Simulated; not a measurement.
An unnamed-code run. Input:

Unnamed-code input:
```yaml
crystal:
  lattice:
    - [-1.6608787987, 1.6608787987, 1.6608787987]
    - [1.6608787987, -1.6608787987, 1.6608787987]
    - [1.6608787987, 1.6608787987, -1.6608787987]
  atoms:
    - { symbol: Li, position: [0.0, 0.0, 0.0] }
kpoints:
  mp_grid: { grid: [17, 17, 17] }
  band_path:
    path:
      - [[0.0, 0.0, 0.0], [0.5, -0.5, 0.5], [0.0, 0.0, 0.5], [0.0, 0.0, 0.0], [0.25, 0.25, 0.25], [0.5, -0.5, 0.5]]  # Γ-H-N-Γ-P-H
      - [[0.25, 0.25, 0.25], [0.0, 0.0, 0.5]]  # P-N
    npoints: 18
basis: { xc_grid: 2 }
hamiltonian:
  xc: pbe
  dispersion: d3bj
  pseudopotentials: { kind: paw }
scf:
  n_extra_bands: 8
  convergence: { dr2_threshold: 0.0000000001 }
  occupations: { method: gaussian, width: 0.1 }
checkpoint: { write: metal.run }
output:
  forces: true
  stress: true
  eigenvalues: true
  cutoff_correction: 700 eV
  dos:
    e_range: [-15.0, 12.0]
    de: 0.05
    nscf_kmesh: { grid: [26, 26, 26] }
    projected: { site_lists: { cell: [Li] } }
```

Output (shortened):

```
Pseudopotentials: kind: paw
Pseudopotential: Li, paw, valence charge 3
Functional definition: PBE
Crystal: 1 atoms, lattice volume = 18.326 Å³
Basis set: ecut = 420 eV, 369 PW (Γ), exchange–correlation on 40×40×40 points (8 copies of the dense FFT grid, shifted against one another)
Bands: 10, of which v1, the nominal top of the filled ones, is band 2 counted from 1 (1 counted from 0)
Symmetry: 48 space group operations
Space group: Im-3m (ITA 229), of the structure as read, at distance tolerance 2.6e-5 Å
k-points: 165 of 4913
Initial wavefunctions: pseudopotential atomic-orbital guess
Eigensolver: davidson
Functional: x = pbe(κ = 0.804, μ = 0.2195149727645171), c = pbe(β = 0.06672455060314922)
SCF iter   1: F=—  HF=-204.864467 eV  |F-HF|=—  |Δ(HF+E_count)|=         —  Δρ=1.17e-4  dr2=3.99e-7  ethr=1.77e-3  ⟨swp⟩=4.4  Hψ=10194  notcnv=0  defer=163
all-band conjugate gradients solve this SCF's bands
preconditioner: auto → none
SCF iter   2: F=—  HF=-204.864465 eV  |F-HF|=—  |Δ(HF+E_count)|=   2.93e-6  Δρ=5.69e-5  dr2=9.67e-8  ethr=1.33e-8  ⟨swp⟩=2.0  Hψ=3225  notcnv=0  defer=216
SCF iter   3: F=—  HF=-204.864465 eV  |F-HF|=—  |Δ(HF+E_count)|=   7.23e-8  Δρ=4.22e-6  dr2=1.50e-9  ethr=3.22e-9  ⟨swp⟩=2.0  Hψ=1450  notcnv=0  defer=216
SCF iter   4: F=—  HF=-204.864465 eV  |F-HF|=—  |Δ(HF+E_count)|=   5.62e-9  Δρ=1.75e-6  dr2=2.05e-10  ethr=4.99e-11  ⟨swp⟩=2.0  Hψ=1445  notcnv=0  defer=216
iter 5 did not close the SCF: its close was put off for the readings that it lacked (scf_convergence_deferred on its scf_iter line)
SCF iter   5: F=-204.864465 eV  HF=-204.864465 eV  |F-HF|=1.47e-11  |Δ(HF+E_count)|=  8.76e-11  Δρ=4.22e-7  dr2=1.55e-11  ethr=6.85e-12  ⟨swp⟩=2.0  Hψ=1444  notcnv=0  defer=216
SCF iter   6: F=-204.864465 eV  HF=-204.864465 eV  |F-HF|=0.00e0  |Δ(HF+E_count)|=  1.18e-11  Δρ=1.16e-8  dr2=1.17e-14  ethr=1.00e-12  ⟨swp⟩=4.1  Hψ=6488  notcnv=0
SCF 1 converged in 6 iterations: F = -204.864465 eV  dr2 = 1.17e-14
NSCF: frozen V_eff on 110 k-points
NSCF: frozen V_eff on 511 k-points
SCF converged after 6 iterations
Free energy (F): -204.864465 eV
Harris-Foulkes:  -204.864465 eV  (|F-HF|=0.00e0)
Internal energy: -204.861727 eV  (E = F + TS)
E sigma→0 (E₀):  -204.863096 eV
Entropy (-TS):   -0.002737 eV (-2.737 meV/atom)
Estimated correction to a cutoff of 700 eV: -0.000242 eV
Fermi energy:    1.387249 eV
--- Per-component energies (eV) ---
  E_band       = -89.994961
  E_kinetic    = 21.568139
  E_local      = -129.039600  (includes V_loc(G=0)·N_el)
  E_nonlocal   = -33.195685
  E_hartree    = 38.239502
  E_xc         = -10.230709
  E_vxc        = -13.175766  (∫ρ·V_xc dr)
  E_paw        = -21.024897  (= ΣΔE_a)
  E_vpaw       = -12.631076  (= ΣTr[D̂ρ^β])
  E_aug_tail   = 0.000023  (compensation charges beyond the density's cutoff)
  E_ewald      = -70.991490
  E_disp       = -0.187011  (pairwise vdW)
  E_smearing   = -0.002737  (= −TS)
  E_closure    = 0.000000  (closes the sum)
  Σ components = -204.864465   (vs F -204.864465, Δ=0.00e0)
  [band-id]    e_kinetic+e_local+e_nonlocal+2·e_hartree+e_vxc+e_vpaw+e_augmentation_tail = -89.994960   (vs E_band -89.994961, Δ=1.28e-6)
--- Forces (eV/Å), atoms counted from 1 ---
  atom   1  Li     0.00000000     0.00000000     0.00000000
  max |Σ_I F_I| component: 0.0 eV/Å
--- Stress (GPa, compression-positive) ---
        0.011078       0.000000       0.000000
        0.000000       0.011078       0.000000
        0.000000       0.000000       0.011078
  P = ⅓ Tr σ = 0.0111 GPa (0.111 kbar)
  The stress holds the Pulay correction. Without it, at fixed plane waves, as pw.x and ABINIT print it: P = 0.0097 GPa
  The stress includes an estimate of the error left by incomplete SCF convergence (largest component  0.0000 GPa; it does not cover the PAW one-centre terms).
--- Band table (eV; the first three rows and the last of 165) ---
  k-point 0: bands = ["-44.9870", "-2.3423", "17.0607", "17.0607", "17.0607", "22.0305", "22.0305", "22.0305", "23.0335", "23.0335"]
  k-point 1: bands = ["-44.9861", "-2.2745", "16.5772", "16.6892", "16.9325", "20.8698", "21.0629", "22.2962", "22.5851", "22.6548"]
  k-point 2: bands = ["-44.9833", "-2.0707", "15.1466", "15.8826", "16.5665", "19.8000", "19.8100", "21.8653", "23.2573", "23.9404"]
  k-point 164: bands = ["-44.9396", "6.7080", "7.3034", "7.3034", "9.6438", "10.2159", "16.3606", "31.5343", "31.5343", "32.1897"]
  band table: 10 of 10 bands, residual norms ≤ 1.0e-3 eV
```

Cost: roughly 6 core-seconds on shared cores.

The cell was relaxed with PBE+D3(BJ) under the symmetry of its start. The pairwise dispersion correction was not fitted to metals.

Potentials: the later of the program's two PAW sets.

The unnamed code is a plane-wave DFT program.
